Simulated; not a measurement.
Relaxed ZrN (rock salt):

```yaml
crystal:
  lattice:
    - [0.00000, 2.29309, 2.29309]
    - [2.29309, 0.00000, 2.29309]
    - [2.29309, 2.29309, 0.00000]
  atoms:
    - { symbol: N, position: [0.00000, 0.00000, 0.00000] }
    - { symbol: Zr, position: [0.50000, 0.50000, 0.50000] }
```

Scan: atom 2 (Zr, nearest neighbour N at 2.293 Å; its periodic images, 3.2 Å or more away, move with it) is displaced along Cartesian z, direction (0.000, 0.000, 1.000) in Cartesian axes, by s. The other atoms stay.

These are r2SCAN (plane waves to 500 eV, PAW, scalar-relativistic) values and carry that method's errors. k mesh 14×14×14 (Γ-centred), Fermi-Dirac smearing 0.05 eV. E stands for the smeared free energy. Stress and pressure are positive under compression. Left out: 4 of 11 points, with atoms too close for the PAW data. With partly filled bands, energies and forces of such displacements shift with the k mesh and the smearing. F∥ is the force on the atom along that direction. ZrN is run without spin polarisation. ZrN was relaxed with its symmetry unable to fall. ΔE is measured from the undisplaced structure.

```csv
s (Å),ΔE (meV/cell),P (GPa),F∥ (eV/Å)
-0.414,?,?,5.315
-0.276,?,9.2,3.207
-0.138,101,?,1.473
0.000,0,0.0,0.000
0.138,101,?,-1.473
0.276,?,9.2,-3.207
0.414,?,?,-5.315
```

**Question.** Fill in the missing entries.

**Answer.** 
- -0.414, ΔE (meV/cell): 998
- -0.414, P (GPa): 21.5
- -0.276, ΔE (meV/cell): 415
- -0.138, P (GPa): 2.2
- 0.138, P (GPa): 2.2
- 0.276, ΔE (meV/cell): 415
- 0.414, ΔE (meV/cell): 998
- 0.414, P (GPa): 21.5

(A displaced cell: forces are minus the slopes of the energy, force constants its curvatures, and phonons follow from these.)
